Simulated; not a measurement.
The relaxed structure here is a generated cell of WC: the first start was made by placing the elements on the sites of a structure type, and the end was not matched to a known phase here, so it may be hypothetical. Known forms of WC include space group No. 187.

The end point of a relaxation of WC. Calculation: PBE (plane waves to 420 eV, PAW, scalar-relativistic).

```
CELL_PARAMETERS angstrom
      2.98697     0.00000     0.00000
     -1.49348     2.58679     0.00000
      0.00000     0.00000    10.95598
ATOMIC_POSITIONS crystal
  W  0.33333 0.66667 0.12169
  W  0.66667 0.33333 0.62169
  W  0.66667 0.33333 0.87831
  W  0.33333 0.66667 0.37831
  C  0.00000 0.00000 0.00000
  C  0.00000 0.00000 0.50000
  C  0.33333 0.66667 0.75000
  C  0.66667 0.33333 0.25000
```

Q: Find the space group and the Wyckoff positions (tolerance 0.01 Å).

A: Space group P6₃/mmc (No. 194); a = 2.987 Å, b = 2.987 Å, c = 10.956 Å, α = 90.00°, β = 90.00°, γ = 120.00°

| atom | site | symmetry | x | y | z |
|---|---|---|---|---|---|
| W | 4f | 3m. | 0.3333 | 0.6667 | 0.1217 |
| C | 2a | -3m. | 0.0000 | 0.0000 | 0.0000 |
| C | 2d | -6m2 | 0.6667 | 0.3333 | 0.2500 |

This is the AFLOW prototype AB_hP8_194_ad_f (B_i, as in TiAs).

Q: Give the shortest distances between elements (the closest pairs, up to four, under 3.6 Å).

A: C–W 2.18 Å; W–W 2.81 Å; C–C 2.99 Å.

```yaml
volume_per_atom: 10.58 Å³
band_gap: zero (metallic)
Density of states at the Fermi level: about 0.52 states/eV/atom (0.05 eV Fermi–Dirac broadening, 18×18×5 k-mesh)
```

No spin polarisation in the result.

The run could not lose the symmetry of its start: the end is stationary, and may be a saddle point rather than a minimum.
